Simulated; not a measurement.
**CsKMg: balancing the decomposition**

Theory: DFT PBE, scalar-relativistic, plane waves, PAW. All cells share a 420 eV cutoff and Γ-centred k meshes spaced at most about 0.3 Å⁻¹ (about 0.25 or finer for metals, 2π included). No spin polarisation.

Energies over the elements count from the elements' standard structures at the same level, with no fitted energy shifts.

These are static total energies at zero pressure.

A trial structure of CsKMg (reached from: random cell; relaxed: space group P4/mmm (No. 123), a = 6.520 Å, c = 8.132 Å) has a formation energy of 0.564 eV/atom. At its composition the lowest mixture among the elements and 3 reference phases computed alike (others may be missing) consists of these:

```
          phase   source  ΔE_f (eV/atom)
     Cs (solid)  element          -0.003
     Mg (solid)  element          -0.002
CsK2 (P6_3/mmc)      COD          -0.005
```

The lowest database cells of Cs (-0.003) and Mg (-0.002) lie slightly below the reference, hence the non-zero entries.

Question: Write the balanced decomposition and find its energy per atom, per formula unit and per mole of formula units.

Answer: Balancing Cs, K and Mg gives 2 CsKMg → Cs + 2 Mg + CsK2. The left side holds 6 atoms, and the products take 1/6 (Cs), 2/6 (Mg) and 3/6 (CsK2) of them. The mixture therefore lies at 1/6 × (-0.003) + 2/6 × (-0.002) + 3/6 × (-0.005) = -0.004 eV/atom. The reaction energy is -0.004 − (0.564) = -0.568 eV/atom. Times 3 atoms that is -1.704 eV per CsKMg, and times 96.485 it is -164 kJ per mole of CsKMg. Decomposition is downhill, so the trial structure is unstable against this mixture.
